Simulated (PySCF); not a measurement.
CH8Si2 (SMILES [SiH3]C[SiH3]): values from several kinds of calculation

```csv
quantity,value,level,conditions
highest occupied level,-8.56 eV,"B3LYP/def2-TZVPD, PySCF",[1]
highest occupied level,-10.13 eV,"CAM-B3LYP/def2-TZVPD, PySCF",[2]
highest occupied level,-7.54 eV,"PBE/def2-TZVPD, PySCF",[1]
orbital gap,8.25 eV,"B3LYP/def2-TZVPD, PySCF",[1]
orbital gap,10.81 eV,"CAM-B3LYP/def2-TZVPD, PySCF",[2]
orbital gap,6.72 eV,"PBE/def2-TZVPD, PySCF",[1]
```

[1] gas phase, geometry PBE-D3(BJ)/def2-SVP. [2] gas phase, geometry B3LYP-D3(BJ)/def2-SVP.

Each value carries the errors of the level beside it; levels differ from row to row.
